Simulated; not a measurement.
The relaxed structure here is a generated cell of ZnSnP2: the first start was made by placing the elements on the sites of a structure type, and the end was not matched to a known phase here, so it may be hypothetical.

The end point of a relaxation of ZnSnP$_{2}$. Computed with PBE (plane waves to 420 eV, PAW, scalar-relativistic).

```xyz
8
Lattice="4.9262 -3.5050 0.0000 4.9262 3.5050 0.0000 -1.4663 0.0000 5.7118" Properties=species:S:1:pos:R:3 pbc="T T T"
P     -1.0143     0.0000     4.0025
P      4.1345     0.0000     3.2512
P      7.0306     0.0000     5.1990
P      2.2206     0.0000     4.2749
Zn     5.5049     1.7071     4.3847
Zn     5.5049    -1.7071     4.3847
Sn     0.7280     0.0000     1.0707
Sn     5.1626     0.0000     0.7848
```

Find the space group and the Wyckoff positions (tolerance 0.01 Å).

Space group Cm (No. 8); a = 9.852 Å, b = 7.010 Å, c = 5.897 Å, α = 90.00°, β = 104.40°, γ = 90.00°

```json
[
 {"atom": "P", "site": "2a", "symmetry": "m", "x": "0.0013", "y": "0.0000", "z": "0.7008"},
 {"atom": "P", "site": "2a", "symmetry": "m", "x": "0.0044", "y": "0.5000", "z": "0.5692"},
 {"atom": "P", "site": "2a", "symmetry": "m", "x": "0.3491", "y": "0.5000", "z": "0.9102"},
 {"atom": "P", "site": "2a", "symmetry": "m", "x": "0.3368", "y": "0.0000", "z": "0.7484"},
 {"atom": "Zn", "site": "4b", "symmetry": "1", "x": "0.1730", "y": "0.2565", "z": "0.7677"},
 {"atom": "Sn", "site": "2a", "symmetry": "m", "x": "0.1018", "y": "0.0000", "z": "0.1874"},
 {"atom": "Sn", "site": "2a", "symmetry": "m", "x": "0.0444", "y": "0.5000", "z": "0.1374"}
]
```

Give the shortest distances between elements (the closest pairs, up to four, under 3.6 Å).

P–P 2.17 Å; P–Zn 2.43 Å; P–Sn 2.62 Å; Sn–Zn 3.26 Å.

```json
{
 "volume_per_atom": "24.65 Å³",
 "density": "4.14 g/cm³",
 "band_gap": "zero (metallic)",
 "Density of states at the Fermi level": "about 0.18 states/eV/atom (0.05 eV Fermi–Dirac broadening, 8×8×8 k-mesh)"
}
```

No spin polarisation in the result.

The run could not lose the symmetry of its start, so the end can be a saddle point.

It was reached from a disturbed copy of a Pm (No. 6) cell, against which it lies -0.02 eV/atom.
